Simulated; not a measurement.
Emptying BaZnSbF of Zn

Theory: DFT PBE+D3(BJ), scalar-relativistic, plane waves, PAW.

Cutoff 420 eV; k points 8×8×4 on the computed 8-atom cell (Γ-centred); Gaussian smearing, width 0.10 eV; no spin polarisation for the host; each changed cell takes a mesh and smearing chosen by its own gap and starts from the host's moments or customary ones, or runs without spin. Cells and atoms are relaxed to the nearest stationary point that keeps the symmetry of their start (forces under 0.02 to 0.04 eV/Å, stress under 0.1 to 0.2 GPa); energies are at zero smearing, without zero-point or thermal terms.

Relaxed BaZnSbF (gap on the mesh 0 eV):

```yaml
crystal:
  lattice:
    - [4.42276, 0.00000, 0.00000]
    - [0.00000, 4.42276, 0.00000]
    - [0.00000, 0.00000, 9.67665]
  atoms:
    - { symbol: Ba, position: [0.00000, 0.50000, 0.34808] }
    - { symbol: Ba, position: [0.50000, 0.00000, 0.65192] }
    - { symbol: Zn, position: [0.50000, 0.50000, 0.00000] }
    - { symbol: Zn, position: [0.00000, 0.00000, 0.00000] }
    - { symbol: Sb, position: [0.50000, 0.00000, 0.16839] }
    - { symbol: Sb, position: [0.00000, 0.50000, 0.83161] }
    - { symbol: F, position: [0.50000, 0.50000, 0.50000] }
    - { symbol: F, position: [0.00000, 0.00000, 0.50000] }
```

Cases, by atom numbers of the cell above: (1) atoms 3, 4 removed; (2) atom 4 removed.

Task: Give for each case the energy to move one Zn into Zn metal, the mean voltage and the change of the cell.

Result:
```tsv
case	formula	energy per Zn (eV)	mean voltage against Zn (V)	ΔV (%)	principal strains (%)	space group	gap (eV)
1	BaSbF	0.48	0.24	-12.9	-2.0 -2.0 -9.2	P4/nmm	0
2	Ba2ZnSb2F2	1.38	0.69	-2.8	-0.1 -0.1 -2.6	P-4m2	0
```

Step by step, from the lower of at most two arrangements at each filling: 1.00 → 0.50 costs 1.38 eV per Zn (0.69 V); 0.50 → 0.00 costs -0.43 eV per Zn (-0.21 V). Where a step costs less than the one before it, this arrangement lies above the line between its neighbours; others weren't tried.

Task: What happens when all Zn is exchanged for Li?

Result: The exchange against the metals takes -0.13 eV per ion, the volume changes by +2.3 % (P4/nmm, gap 0 eV).

Emptied cells are the nearest stationary points that keep their symmetry and need not be the stable phases of those compositions. Voltages count 2 electrons per Zn.

Spin-orbit coupling is left out. In BaSbF a bond of the host changes by more than 0.6 Å or the volume by a third: the framework has rearranged or swollen or shrunk strongly, and the figure may no longer describe a topotactic step.

Cost: 4 runs of about 12 core-minutes in all, on Arm Neoverse V1 (shared hosts).